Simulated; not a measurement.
Relaxed candidate structures of TiAl$_{3}$:

A. P6₃22 (No. 182), hP8; a = b = 7.510 Å, c = 2.854 Å, α = β = 90.00°, γ = 120.00°; Al 6g (0.000, 0.315, 0.000); Ti 2c (0.333, 0.667, 0.250)

B. I4/mmm (No. 139), tI16, AFLOW prototype A3B_tI16_139_cde_e (D0_23, as in ZrAl3); a = b = 3.8771 Å, c = 16.5475 Å, α = β = γ = 90.00°; Al 4c (0.000, 0.500, 0.000); Al 4d (0.000, 0.500, 0.250); Al 4e (0.000, 0.000, 0.375); Ti 4e (0.000, 0.000, 0.119)

C. Pm-3m (No. 221), cP4, Cu3Au type; a = 3.956 Å, b = 3.956 Å, c = 3.956 Å, α = 90.00°, β = 90.00°, γ = 90.00°; Al 3c (0.000, 0.500, 0.500); Ti 1a (0.000, 0.000, 0.000)

D. I4/mmm (No. 139), tI8; a = 4.867 Å, b = 4.867 Å, c = 5.503 Å, α = 90.00°, β = 90.00°, γ = 90.00°; Al 4d (0.000, 0.500, 0.250); Al 2b (0.000, 0.000, 0.500); Ti 2a (0.000, 0.000, 0.000)

**Question.** Put the candidates in order of energy per atom, lowest first, for r2SCAN (plane waves to 500 eV, PAW, scalar-relativistic).

**Answer.** B (reference), C (+0.03 eV/atom), D (+0.39 eV/atom), A (+0.54 eV/atom)

Each run could gain symmetry but not lose that of its start, so entries can be saddle points. All four are generated cells (placed on structure types, drawn at random, substituted or restacked) that were not matched to a known phase here. D shares its space group and occupied sites with the D0_22 structure measured for TiAl$_{3}$, but its c/a is far smaller, so it is a different, hypothetical structure; the D0_22 phase itself is not among the candidates. Static energies at zero pressure. No spin polarisation in the result. A magnetic state may lie lower.
